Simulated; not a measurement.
A run. Input:

Input:
```yaml
crystal:
  lattice:
    - [12.7134379961, 0.0, 0.0]
    - [0.0, 12.7134379961, 0.0]
    - [0.0, 0.0, 4.1679208337]
  atoms:
    - { symbol: Y, position: [0.6100877425, 0.1100877425, 0.5] }
    - { symbol: Y, position: [0.3899122575, 0.8899122575, 0.5] }
    - { symbol: Y, position: [0.8899122575, 0.6100877425, 0.5] }
    - { symbol: Y, position: [0.1100877425, 0.3899122575, 0.5] }
    - { symbol: Y, position: [0.1778036241, 0.6778036241, 0.5] }
    - { symbol: Y, position: [0.8221963759, 0.3221963759, 0.5] }
    - { symbol: Y, position: [0.3221963759, 0.1778036241, 0.5] }
    - { symbol: Y, position: [0.6778036241, 0.8221963759, 0.5] }
    - { symbol: Y, position: [0.0, 0.0, 0.0] }
    - { symbol: Y, position: [0.5, 0.5, 0.0] }
    - { symbol: Co, position: [0.2437733228, 0.0256613873, 0.0] }
    - { symbol: Co, position: [0.7562266772, 0.9743386127, 0.0] }
    - { symbol: Co, position: [0.9743386127, 0.2437733228, 0.0] }
    - { symbol: Co, position: [0.0256613873, 0.7562266772, 0.0] }
    - { symbol: Co, position: [0.7437733228, 0.4743386127, 0.0] }
    - { symbol: Co, position: [0.2562266772, 0.5256613873, 0.0] }
    - { symbol: Co, position: [0.4743386127, 0.2562266772, 0.0] }
    - { symbol: Co, position: [0.5256613873, 0.7437733228, 0.0] }
    - { symbol: Ge, position: [0.0698347811, 0.5698347811, 0.0] }
    - { symbol: Ge, position: [0.9301652189, 0.4301652189, 0.0] }
    - { symbol: Ge, position: [0.4301652189, 0.0698347811, 0.0] }
    - { symbol: Ge, position: [0.5698347811, 0.9301652189, 0.0] }
    - { symbol: Ge, position: [0.1537572876, 0.19966071, 0.0] }
    - { symbol: Ge, position: [0.8462427124, 0.80033929, 0.0] }
    - { symbol: Ge, position: [0.80033929, 0.1537572876, 0.0] }
    - { symbol: Ge, position: [0.19966071, 0.8462427124, 0.0] }
    - { symbol: Ge, position: [0.6537572876, 0.30033929, 0.0] }
    - { symbol: Ge, position: [0.3462427124, 0.69966071, 0.0] }
    - { symbol: Ge, position: [0.30033929, 0.3462427124, 0.0] }
    - { symbol: Ge, position: [0.69966071, 0.6537572876, 0.0] }
    - { symbol: Ge, position: [0.1668569443, 0.0033168428, 0.5] }
    - { symbol: Ge, position: [0.8331430557, 0.9966831572, 0.5] }
    - { symbol: Ge, position: [0.9966831572, 0.1668569443, 0.5] }
    - { symbol: Ge, position: [0.0033168428, 0.8331430557, 0.5] }
    - { symbol: Ge, position: [0.6668569443, 0.4966831572, 0.5] }
    - { symbol: Ge, position: [0.3331430557, 0.5033168428, 0.5] }
    - { symbol: Ge, position: [0.4966831572, 0.3331430557, 0.5] }
    - { symbol: Ge, position: [0.5033168428, 0.6668569443, 0.5] }
kpoints:
  mp_grid: { grid: [4, 4, 10] }
hamiltonian:
  xc: r2scan
  pseudopotentials: { kind: paw }
scf:
  occupations: { method: gaussian, width: 0.05 }
relax:
  f_tol: 0.01
  max_steps: 60
  cell: { stress_tol: 0.015 }
output: { eigenvalues: true }
```

Output (shortened):

```
Pseudopotential: Y, paw, valence charge 11
Pseudopotential: Co, paw, valence charge 17
Pseudopotential: Ge, paw, valence charge 14
Functional definition: r2SCAN
Crystal: 38 atoms, lattice volume = 673.667 Å³
Basis set: ecut = 500 eV, 17131 PW (Γ), exchange–correlation on 384×384×128 points (64 copies of the dense FFT grid, shifted against one another)
Bands: 316, of which v1, the nominal top of the filled ones, is band 263 counted from 1 (262 counted from 0)
Symmetry: 16 space group operations
Space group: P4/mbm (ITA 127), of the structure as read, at distance tolerance 8.8e-5 Å
k-points: 36 of 160
SCF 1 converged in 14 iterations: F = -165731.994702 eV  dr2 = 4.48e-8
relax step   1: F+E_penalty+E_count = -165731.99470178 eV  Δ(F+E_penalty+E_count) = +0.000e0 eV  max|allowed force component| = 2.562e-2 eV/Å  Δτ_max = 0.0000 Å  P = -0.024 GPa  Ω = 673.667 Å³  (14 SCF iters, dr2 threshold 1.00e-7 eV, accepted)
Crystal: 38 atoms, lattice volume = 673.345 Å³
Basis set: ecut = 500 eV, 17099 PW (Γ), exchange–correlation on 384×384×128 points (64 copies of the dense FFT grid, shifted against one another)
SCF 2 converged in 10 iterations: F = -165731.995041 eV  dr2 = 1.50e-8
relax step   2: F+E_penalty+E_count = -165731.99504058 eV  Δ(F+E_penalty+E_count) = -3.388e-4 eV  max|allowed force component| = 1.584e-2 eV/Å  Δτ_max = 0.0053 Å  P = +0.027 GPa  Ω = 673.345 Å³  energy of the carried Pulay correction = +1.438e-4 eV  (10 SCF …
Crystal: 38 atoms, lattice volume = 673.436 Å³
the search or the solves at the SCF's close seem to have found levels that the self-consistency loop had missed (the run counts 1) …
SCF 3 converged in 10 iterations: F = -165731.995303 eV  dr2 = 6.59e-9
relax step   3: F+E_penalty+E_count = -165731.99530343 eV  Δ(F+E_penalty+E_count) = -2.629e-4 eV  max|allowed force component| = 5.833e-3 eV/Å  Δτ_max = 0.0022 Å  P = +0.006 GPa  Ω = 673.436 Å³  energy of the carried Pulay correction = +1.031e-4 eV  (10 SCF …
Crystal: 38 atoms, lattice volume = 673.436 Å³
SCF 4 converged in 7 iterations: F = -165731.995209 eV  dr2 = 2.63e-11
relax step   4: F+E_penalty+E_count = -165731.99520950 eV  Δ(F+E_penalty+E_count) = +9.393e-5 eV  max|allowed force component| = 5.831e-3 eV/Å  Δτ_max = 0.0000 Å  P = +0.006 GPa  Ω = 673.436 Å³  stress off target by 1.09e-2 GPa  SCF on the basis re-selected …
SCF converged after 7 iterations
Free energy (F): -165731.995209 eV
Harris-Foulkes:  -165731.995209 eV  (|F-HF|=0.00e0)
Internal energy: -165731.977186 eV  (E = F + TS)
E sigma→0 (E₀):  -165731.986198 eV
Entropy (-TS):   -0.018023 eV (-0.474 meV/atom)
Fermi energy:    13.257601 eV
--- Per-component energies (eV) ---
  E_band       = -5402.198907
  E_kinetic    = 8966.324477
  E_local      = -80804.055852  (includes V_loc(G=0)·N_el)
  E_nonlocal   = 12552.051314
  E_hartree    = 35057.766755
  E_xc         = -4356.188798
  E_vxc        = -5468.470314  (∫ρ·V_xc dr)
  E_paw        = -81295.817751  (= ΣΔE_a)
  E_vpaw       = -11082.733550  (= ΣTr[D̂ρ^β])
  E_aug_tail   = 0.000608  (compensation charges beyond the density's cutoff)
  E_vtau       = 319.149828  (kinetic-family band-sum trace: ∫τ·v_τ [+ j·A + Jᵃ·Aᵃ] dr)
  E_ewald      = -55826.441439
  E_core_change = -25.616499  (= ΣΔE_core)
  E_smearing   = -0.018023  (= −TS)
  E_closure    =  0.000000  (closes the sum)
  Σ components = -165731.995209   (vs F -165731.995209, Δ=0.00e0)
--- Forces (eV/Å), atoms counted from 1 ---
  atom   1  Y      0.00235993     0.00235993     0.00000000
  atom   2  Y     -0.00235993    -0.00235993     0.00000000
  atom   3  Y     -0.00235993     0.00235993     0.00000000
  atom   4  Y      0.00235993    -0.00235993     0.00000000
  atom   5  Y      0.00021346     0.00021346     0.00000000
  atom   6  Y     -0.00021346    -0.00021346     0.00000000
  atom   7  Y     -0.00021346     0.00021346     0.00000000
  atom   8  Y      0.00021346    -0.00021346     0.00000000
  atom   9  Y      0.00000000     0.00000000     0.00000000
  atom  10  Y      0.00000000     0.00000000     0.00000000
  atom  11  Co    -0.00027034     0.00583120     0.00000000
  atom  12  Co     0.00027034    -0.00583120     0.00000000
  atom  13  Co    -0.00583120    -0.00027034     0.00000000
  atom  14  Co     0.00583120     0.00027034     0.00000000
  atom  15  Co    -0.00027034    -0.00583120     0.00000000
  atom  16  Co     0.00027034     0.00583120     0.00000000
  atom  17  Co    -0.00583120     0.00027034     0.00000000
  atom  18  Co     0.00583120    -0.00027034     0.00000000
  atom  19  Ge     0.00111358     0.00111358     0.00000000
  atom  20  Ge    -0.00111358    -0.00111358     0.00000000
  atom  21  Ge    -0.00111358     0.00111358     0.00000000
  atom  22  Ge     0.00111358    -0.00111358     0.00000000
  atom  23  Ge     0.00196299    -0.00252692     0.00000000
  atom  24  Ge    -0.00196299     0.00252692     0.00000000
  atom  25  Ge     0.00252692     0.00196299     0.00000000
  atom  26  Ge    -0.00252692    -0.00196299     0.00000000
  atom  27  Ge     0.00196299     0.00252692     0.00000000
  atom  28  Ge    -0.00196299    -0.00252692     0.00000000
  atom  29  Ge     0.00252692    -0.00196299     0.00000000
  atom  30  Ge    -0.00252692     0.00196299     0.00000000
  atom  31  Ge     0.00264052    -0.00297628     0.00000000
  atom  32  Ge    -0.00264052     0.00297628     0.00000000
  atom  33  Ge     0.00297628     0.00264052     0.00000000
  atom  34  Ge    -0.00297628    -0.00264052     0.00000000
  atom  35  Ge     0.00264052     0.00297628     0.00000000
  atom  36  Ge    -0.00264052    -0.00297628     0.00000000
  atom  37  Ge     0.00297628    -0.00264052     0.00000000
  atom  38  Ge    -0.00297628     0.00264052     0.00000000
  max |Σ_I F_I| component: 1.43e-17 eV/Å
--- Stress (GPa, compression-positive) ---
        0.004217       0.000000       0.000000
        0.000000       0.004217       0.000000
        0.000000       0.000000       0.010850
  P = ⅓ Tr σ = 0.0064 GPa (0.064 kbar)
--- Band table (eV; the first three rows and the last of 36) ---
  k-point 0: bands = ["-84.7404", "-84.7404", "-84.7404", "-84.7404", "-84.7404", "-84.7404", "-84.7404", "-84.7404", "-46.6594", "-46.6593", "-46.6593", "-46.6593", "-46.6592", "-46.6592", "-46.6592", "-46.6591", "-46.6233", "-46.6233", "-46.6233", …
  k-point 1: bands = ["-84.7404", "-84.7404", "-84.7404", "-84.7404", "-84.7404", "-84.7404", "-84.7404", "-84.7404", "-46.6594", "-46.6593", "-46.6593", "-46.6593", "-46.6592", "-46.6592", "-46.6592", "-46.6591", "-46.6233", "-46.6233", "-46.6233", …
  k-point 2: bands = ["-84.7404", "-84.7404", "-84.7404", "-84.7404", "-84.7404", "-84.7404", "-84.7404", "-84.7404", "-46.6594", "-46.6593", "-46.6593", "-46.6593", "-46.6592", "-46.6592", "-46.6592", "-46.6591", "-46.6234", "-46.6234", "-46.6234", …
  k-point 35: bands = ["-84.7404", "-84.7404", "-84.7404", "-84.7404", "-84.7404", "-84.7404", "-84.7404", "-84.7404", "-46.6593", "-46.6593", "-46.6593", "-46.6593", "-46.6592", "-46.6592", "-46.6591", "-46.6591", "-46.6237", "-46.6237", "-46.6237", …
--- Relaxed structure (3 steps of the walk, 3 accepted, 1 SCFs on fresh bases) ---
  F+E_penalty+E_count = -165731.99520950 eV   max|allowed force component| = 5.831e-3 eV/Å   (the final SCF, on the basis selected at the relaxed cell)
  cell:  # Å, volume = 673.4363 Å³
    - [12.71081584890932, 0.0, 0.0]
    - [0.0, 12.71081584890932, 0.0]
    - [0.0, 0.0, 4.16821062245045]
  atoms:
    - { symbol: Y, position: [0.6099143746128203, 0.10991437461282033, 0.5] }
    - { symbol: Y, position: [0.3900856253871798, 0.8900856253871797, 0.5] }
    - { symbol: Y, position: [0.8900856253871797, 0.6099143746128203, 0.5] }
    - { symbol: Y, position: [0.10991437461282033, 0.3900856253871798, 0.5] }
    - { symbol: Y, position: [0.17778307107798785, 0.6777830710779879, 0.5] }
    - { symbol: Y, position: [0.8222169289220121, 0.32221692892201226, 0.5] }
    - { symbol: Y, position: [0.32221692892201226, 0.17778307107798785, 0.5] }
    - { symbol: Y, position: [0.6777830710779879, 0.8222169289220121, 0.5] }
    - { symbol: Y, position: [0.0, 0.0, 0.0] }
    - { symbol: Y, position: [0.5, 0.5, 0.0] }
    - { symbol: Co, position: [0.24372309826159, 0.025845120591683698, 0.0] }
    - { symbol: Co, position: [0.7562769017384101, 0.9741548794083162, 0.0] }
    - { symbol: Co, position: [0.9741548794083162, 0.24372309826159, 0.0] }
    - { symbol: Co, position: [0.025845120591683698, 0.7562769017384101, 0.0] }
    - { symbol: Co, position: [0.7437230982615901, 0.47415487940831635, 0.0] }
    - { symbol: Co, position: [0.25627690173840995, 0.5258451205916838, 0.0] }
    - { symbol: Co, position: [0.47415487940831635, 0.25627690173840995, 0.0] }
    - { symbol: Co, position: [0.5258451205916838, 0.7437230982615901, 0.0] }
    - { symbol: Ge, position: [0.06982711445739999, 0.5698271144574, 0.0] }
    - { symbol: Ge, position: [0.9301728855425999, 0.43017288554259997, 0.0] }
    - { symbol: Ge, position: [0.43017288554259997, 0.06982711445739999, 0.0] }
    - { symbol: Ge, position: [0.5698271144574, 0.9301728855425999, 0.0] }
    - { symbol: Ge, position: [0.1537725683689692, 0.19973073014231782, 0.0] }
    - { symbol: Ge, position: [0.8462274316310309, 0.8002692698576824, 0.0] }
    - { symbol: Ge, position: [0.8002692698576824, 0.1537725683689692, 0.0] }
    - { symbol: Ge, position: [0.19973073014231782, 0.8462274316310309, 0.0] }
    - { symbol: Ge, position: [0.6537725683689692, 0.30026926985768215, 0.0] }
    - { symbol: Ge, position: [0.3462274316310308, 0.6997307301423178, 0.0] }
    - { symbol: Ge, position: [0.30026926985768215, 0.3462274316310308, 0.0] }
    - { symbol: Ge, position: [0.6997307301423178, 0.6537725683689692, 0.0] }
    - { symbol: Ge, position: [0.16686393866384286, 0.003160672213837629, 0.5] }
    - { symbol: Ge, position: [0.8331360613361573, 0.9968393277861624, 0.5] }
    - { symbol: Ge, position: [0.9968393277861624, 0.16686393866384286, 0.5] }
    - { symbol: Ge, position: [0.003160672213837629, 0.8331360613361573, 0.5] }
    - { symbol: Ge, position: [0.6668639386638427, 0.4968393277861624, 0.5] }
    - { symbol: Ge, position: [0.3331360613361571, 0.5031606722138376, 0.5] }
    - { symbol: Ge, position: [0.4968393277861624, 0.3331360613361571, 0.5] }
    - { symbol: Ge, position: [0.5031606722138376, 0.6668639386638427, 0.5] }
```

Cost: around 70 core-minutes (rough) on shared cores.

The first step of the workflow began from a Materials Project structure, measured or hypothetical; the Crystallography Open Database copy checked does not list it. Whether it is the stable phase at ambient conditions was not checked. The cell was relaxed with r²SCAN under the symmetry of its start; whether a distortion lowers the energy is not shown. No spin polarisation was allowed. Scalar-relativistic: spin–orbit coupling is off unless named, which matters more the heavier the elements.

Potentials: the later of the program's two PAW sets.

The program is a plane-wave DFT code.
